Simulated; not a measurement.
Cu3N in space group Pm-3m (No. 221; N on 1a, Cu on 3d) at seven volumes, plane-wave PAW HSE06, scaled uniformly. One row is withheld.

| V (Å³/atom) | P (GPa) |
|---|---|
| 12.671 | 13.38 |
| 13.089 | 8.05 |
| 13.507 | ? |
| 13.924 | -0.23 |
| 14.342 | -3.42 |
| 14.760 | -6.09 |
| 15.177 | -8.34 |

Q: Fit the shown pressures and predict the withheld one.

A: P = (3/2)B₀(x^(7/2) − x^(5/2))[1 + (3/4)(B′ − 4)(x − 1)] with x = (V₀/V)^(2/3). Least squares on the six rows gives V₀ = 13.897 Å³/atom, B₀ = 117 GPa, B′ = 4.72. At V = 13.507, x = 1.0192 and P = 3.56 GPa. The run itself gave 3.55 GPa.

The cell keeps a stress of up to 0.2 GPa. The cell was relaxed with HSE06 under the symmetry of its start. The run is not spin-polarised. The volume moved by 25 % from the start of the relaxation.

Potentials: the later of the program's two PAW sets.
